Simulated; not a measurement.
Na3SbSe4:
```yaml
crystal:
  lattice:
    - [-3.76223, 3.76223, 3.76223]
    - [3.76223, -3.76223, 3.76223]
    - [3.76223, 3.76223, -3.76223]
  atoms:
    - { symbol: Na, position: [0.50000, 0.00000, 0.50000] }
    - { symbol: Na, position: [0.00000, 0.50000, 0.50000] }
    - { symbol: Na, position: [0.50000, 0.50000, 0.00000] }
    - { symbol: Sb, position: [0.00000, 0.00000, 0.00000] }
    - { symbol: Se, position: [0.00000, 0.00000, 0.38085] }
    - { symbol: Se, position: [0.00000, 0.38085, 0.00000] }
    - { symbol: Se, position: [0.61915, 0.61915, 0.61915] }
    - { symbol: Se, position: [0.38085, 0.00000, 0.00000] }
```

Relaxed with HSE06. Special points in fractions of this cell's reciprocal vectors: Γ (0.000, 0.000, 0.000); H (0.500, -0.500, 0.500); N (0.000, 0.000, 0.500); P (0.250, 0.250, 0.250).

Q: List the band energies nearest the valence-band maximum at these points for plane-wave PAW HSE06.

A: In eV from the valence-band maximum; about four levels below and three above (degenerate sets whole), none deeper than 8.9 eV; points with the same levels are listed once.

```tsv
k	below	above
Γ	-0.78 -0.78 -0.49 -0.49 -0.49	2.35 4.63 5.36 5.36
H	-1.90 -1.90 -1.90 0.00 0.00 0.00	2.08 4.20 4.20 4.20
N	-0.98 -0.88 -0.67 -0.48	2.75 3.98 4.42
P	-1.33 -1.33 -1.33 -1.00 -1.00 -1.00	2.52 4.18 4.18 4.18
```

Space group I-43m. The first step of the workflow began from a Materials Project structure, measured or hypothetical; the Crystallography Open Database files this formula in space group No. 217, but the cells were not matched. Its standing as an ambient phase is unchecked. The cell was relaxed with HSE06 under the symmetry of its start; whether a distortion lowers the energy is not shown. The hybrid was solved on a coarse mesh, the path and, where they were found, the r²SCAN edge points; its band edges are the extreme levels among these. Spin–orbit coupling is left out wherever it is not named.

Potentials: the later of the program's two PAW sets.
